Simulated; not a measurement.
**PaTe2 in the rutile structure**

Level of theory: DFT, PBE, scalar-relativistic, collinear spin; plane waves to 420 eV with PAW datasets, 4×4×8 k-mesh, Gaussian smearing of 0.05 eV. The datasets are the program's generated set soft_2.

```cif
data_structure
_symmetry_space_group_name_H-M 'P4_2/mnm'
_symmetry_Int_Tables_number 136
_cell_length_a 7.4102
_cell_length_b 7.4102
_cell_length_c 4.2981
_cell_angle_alpha 90.000
_cell_angle_beta 90.000
_cell_angle_gamma 90.000
_cell_volume 236.01
loop_
_atom_site_label
_atom_site_type_symbol
_atom_site_symmetry_multiplicity
_atom_site_Wyckoff_symbol
_atom_site_fract_x
_atom_site_fract_y
_atom_site_fract_z
_atom_site_occupancy
Pa1 Pa 2 a 0.00000 0.00000 0.00000 1
Te1 Te 4 f 0.29389 0.29389 0.00000 1
```

This is a trial structure made by placing the elements on a prototype's sites, so it needn't be the stable form.

Magnetic state: ferromagnetic, site spin moments Pa 0.85 μB.

The cell above was scaled in volume, and shape and atoms were relaxed at each volume within its symmetry. Energies are counted from the cell above.

The cell is relaxed to zero pressure at this level.

```tsv
V (Å³/atom)	ΔE (meV/atom)	P from the stress (GPa)
37.172	16.47	2.67
37.762	8.28	1.85
38.548	1.84	0.86
39.335	0.00	0.03
40.122	2.03	-0.76
40.908	7.42	-1.39
42.089	21.39	-2.31
43.269	41.58	-3.07
```

Problem. Do the energies and the pressures agree? Compare −ΔE/ΔV between neighbouring points (1 meV/Å³ = 0.1602 GPa) with the mean of their pressures.

Solution. 
```
interval (Å³/atom)  −ΔE/ΔV (GPa)  mean P (GPa)
    37.17 to 37.76           2.2           2.3
    37.76 to 38.55           1.3           1.4
    38.55 to 39.34           0.4           0.4
    39.34 to 40.12          -0.4          -0.4
    40.12 to 40.91          -1.1          -1.1
    40.91 to 42.09          -1.9          -1.9
    42.09 to 43.27          -2.7          -2.7
```
They differ by 0.07 GPa at most.

Problem. What do the two routes give for V0, B0 and B0′?

Solution. A third-order Birch–Murnaghan fit of the energies: V0 = 39.32 Å³/atom, B0 = 40 GPa, B0′ = 4.7. A polynomial of P in ln V, with B = −dP/d ln V at P = 0: V0 = 39.35 Å³/atom, B0 = 40 GPa, B0′ = 5.3. B0′ isn't converged to its last digit.

The largest spin moment goes from 0.79 to 0.96 μB along the curve.

Gaps on the mesh from the smallest volume to the largest (eV): 0.12, 0.06, metal, metal, metal, metal, metal, metal.

B0·V0 = 40.4 GPa × 39.32 Å³ = 9.91 eV/atom sets the scale: near the minimum ΔE ≈ ½ B0 V0 x², with x = V/V0 − 1, and a pressure of 0.4 GPa squeezes the volume by about 1 %. At the ends of the curve: x = −5.5 % predicts 14.8 meV/atom and the run gives 16.5; x = +10.0 % predicts 50.0 meV/atom and the run gives 41.6. The lopsidedness is anharmonic: atoms resist being pushed together more than being pulled apart.

The site moment grows with the volume while the cell's moment hardly changes: with less mixing between neighbours the spin density draws onto the magnetic atoms.

Without a U or exact exchange the f states pile up at the Fermi level, so the metal found here may be the functional's error. No spin–orbit coupling, a notable omission for heavy elements. The run wasn't fully tested for a lower electronic state. Site moments are of spin, integrated over atomic spheres.

Time and hardware: 8 of the runs behind this (inputs of 6 atoms) took 66 to 93 s of wall time each (median 79 s), on 4 threads (processor not recorded). Launch command: `dft run input.yaml --threads 4 --pin off --max-ram 6144MiB --backend cpu --events-out ev --progress --plain --runs-dir out`. The program was a development build.
